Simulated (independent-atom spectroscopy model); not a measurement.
## Electron backscattering and penetration of YSi₂Rh₂

Material: YSi₂Rh₂, density 7.23 g/cm³ (from a cell in the Crystallography Open Database). Simulated by single-scattering Monte Carlo in a thick homogeneous target (6000 tracks per energy, so values carry statistical noise): Dirac partial-wave elastic cross sections of free atoms and continuous slowing down by the Joy-Luo formula, without straggling or secondary electrons. Tracks are followed down to 3 % of the beam energy or 100 eV, whichever is larger.

Beam tilt 30° from the normal.

| beam (keV) | backscatter coefficient | mean exit energy / beam energy | depth holding 99 % of tracks (nm) | median deposition depth (nm) | radius holding 90 % of exits (nm) |
| --- | --- | --- | --- | --- | --- |
| 5 | 0.37 | 0.72 | 140 | 40 | 75 |
| 25 | 0.39 | 0.73 | 1800 | 530 | 1000 |
| 30 | 0.39 | 0.73 | 2400 | 700 | 1400 |

Run: 2.0 s of CPU time on 1 thread of Intel(R) Xeon(R) Processor @ 2.60GHz (shared host), peak memory 0.87 GiB.
